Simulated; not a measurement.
A starting guess for GaBi:

```yaml
crystal:
  lattice:
    - [0.00000, 2.87992, 2.87992]
    - [2.87992, 0.00000, 2.87992]
    - [2.87992, 2.87992, 0.00000]
  atoms:
    - { symbol: Bi, position: [0.00000, 0.00000, 0.00000] }
    - { symbol: Ga, position: [0.50000, 0.50000, 0.50000] }
```

**Question.** What pressure does the unnamed program at the PBE level (PAW) find here?

**Answer.** 7.8 GPa.

**Question.** Cell and atoms are relaxed under the start's symmetry. What changes?

**Answer.** The volume grows by 13.2 % and the energy changes by -68 meV/atom; space group Fm-3m. Structure at the end of this first relaxation, on a coarse k-mesh:
```yaml
crystal:
  lattice:
    - [0.00000, 3.00107, 3.00107]
    - [3.00107, 0.00000, 3.00107]
    - [3.00107, 3.00107, 0.00000]
  atoms:
    - { symbol: Bi, position: [0.00000, 0.00000, 0.00000] }
    - { symbol: Ga, position: [0.50000, 0.50000, 0.50000] }
```

A made-up cell: these elements were put on the sites of a structure type; neither database checked (COD, Materials Project) lists it. Its standing as an ambient phase is unchecked. The PBE relaxation kept the symmetry of its start; its stability against distortions is not shown here. Spin–orbit coupling is left out wherever it is not named.

Potentials: the later of the program's two PAW sets.
